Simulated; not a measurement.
Formation energies in the N–Ta system, lowest calculated structure of each composition. Computed with PBEsol (plane waves to 420 eV, PAW, scalar-relativistic). Element references, the lowest calculated here: N (Pa-3), Ta (Im-3m); gases are represented by their molecular solids.

| phase | x(Ta) | space group | E_f (eV/atom) |
|---|---|---|---|
| N | 0.000 | Pa-3 | 0.00 |
| Ta4N5 | 0.444 | I4/m | -1.25 |
| TaN | 0.500 | P-62m | -1.34 |
| Ta2N | 0.667 | P-31m | -1.05 |
| Ta | 1.000 | Im-3m | 0.00 |

Q: Construct the convex hull: which compounds lie on it, and how far above it are the others?

A: On the hull: TaN, Ta4N5, Ta2N. 

Hull of the energies calculated here, no anion corrections, zero temperature, no zero-point energy; the known nitride Ta3N5 is not included, and it or another uncalculated phase could change the hull. Values are rounded to 0.01 eV/atom. Not shown to be the ambient phase of their composition (a lower form may be missing, and a cell relaxed within its start's symmetry can be a saddle point): Ta2N (P-31m). Spin-orbit coupling is missing from these energies, which matters for elements this heavy. The compounds carry no spin polarisation.
